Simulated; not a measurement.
## How far is this NaAu₂ from the hull?

Theory: DFT PBE, scalar-relativistic, plane waves, PAW. All cells share a 420 eV cutoff and Γ-centred k meshes spaced at most about 0.3 Å⁻¹ (about 0.25 or finer for metals, 2π included). No spin polarisation.

The zero of energy is the elements' standard structures at the same level; no fitted shifts are applied.

Temperature and zero-point effects are left out. Spin–orbit coupling, which can matter for Au, is left out.

The competitors are the elements and 3 reference phases of this chemical system (from databases or known types: Na2Au, NaAu, NaAu2), relaxed at the same level; other known phases may be missing.

The candidate was reached from: close-packed layers stacked ABC.

```cif
data_structure
_symmetry_space_group_name_H-M 'P-3m1'
_symmetry_Int_Tables_number 164
_cell_length_a 2.9645
_cell_length_b 2.9645
_cell_length_c 7.4608
_cell_angle_alpha 90.000
_cell_angle_beta 90.000
_cell_angle_gamma 120.000
_cell_volume 56.78
loop_
_atom_site_label
_atom_site_type_symbol
_atom_site_symmetry_multiplicity
_atom_site_Wyckoff_symbol
_atom_site_fract_x
_atom_site_fract_y
_atom_site_fract_z
_atom_site_occupancy
Na1 Na 1 a 0.00000 0.00000 0.00000 1
Au1 Au 2 d 0.33333 0.66667 0.33130 1
```

Problem. Is it stable, and against what?

Solution. Not the lowest form: another structure of the same formula lies lower. Its formation energy is -0.112 eV/atom. The lowest competing phase at this composition is this:

```tsv
phase	space group	source	share of atoms	ΔE_f (eV/atom)
NaAu2	Fd-3m (No. 227)	Materials Project	1.0000	-0.374
```

The candidate lies 0.26 eV/atom above this phase. The candidate matches no cell in the subsets of the Crystallography Open Database and the Materials Project at hand. The margin is far too high for a likely synthesis.
